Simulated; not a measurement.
A starting guess for the tetragonal, scheelite-type phase of VBiO₄ (at room temperature the stable form is monoclinic):

```xyz
12
Lattice="-2.5735 2.5735 5.8608 2.5735 -2.5735 5.8608 2.5735 2.5735 -5.8608" Properties=species:S:1:pos:R:3 pbc="T T T"
Bi     0.0000     2.5735     2.9304
Bi     0.0000     0.0000     0.0000
V      2.5735     0.0000     2.9304
V      0.0000     0.0000     5.8608
O      3.2812     1.2790     3.8494
O      1.2945     3.2812     0.9190
O      1.8658    -1.2790     3.8494
O      1.2790    -0.7077     6.7798
O      1.8658     1.2945    -0.9190
O      3.8525    -0.7077     2.0114
O      0.7077     1.2790     4.9418
O      1.2945     0.7077     2.0114
```

Spin-polarised; directions of the starting spins, atom by atom: 0 0 ↑ ↑ 0 0 0 0 0 0 0 0.

Task: What pressure and largest force component does plane-wave PAW PBE find here?

Result: 2.4 GPa and 0.20 eV/Å.

Task: Cell and atoms are relaxed under the start's symmetry. What changes?

Result: The volume grows by 1.2 % and the energy changes by -1 meV/atom; space group I4_1/a. Structure at the end of this relaxation, on a 7×7×7 k-mesh:
```xyz
12
Lattice="-2.5831 2.5831 5.8896 2.5831 -2.5831 5.8896 2.5831 2.5831 -5.8896" Properties=species:S:1:pos:R:3 pbc="T T T"
Bi     0.0000     2.5831     2.9448
Bi     0.0000     0.0000     0.0000
V      2.5831     0.0000     2.9448
V      0.0000     0.0000     5.8896
O      3.2979     1.2871     3.8646
O      1.2960     3.2979     0.9198
O      1.8683    -1.2871     3.8646
O      1.2871    -0.7148     6.8094
O      1.8683     1.2960    -0.9198
O      3.8702    -0.7148     2.0250
O      0.7148     1.2871     4.9698
O      1.2960     0.7148     2.0250
```

The PBE relaxation kept the symmetry of its start. The workflow began spin-polarised and lost its moments. No Hubbard U is applied. Scalar-relativistic: spin–orbit coupling is off unless named, which matters more the heavier the elements.

Potentials: the later of the program's two PAW sets.
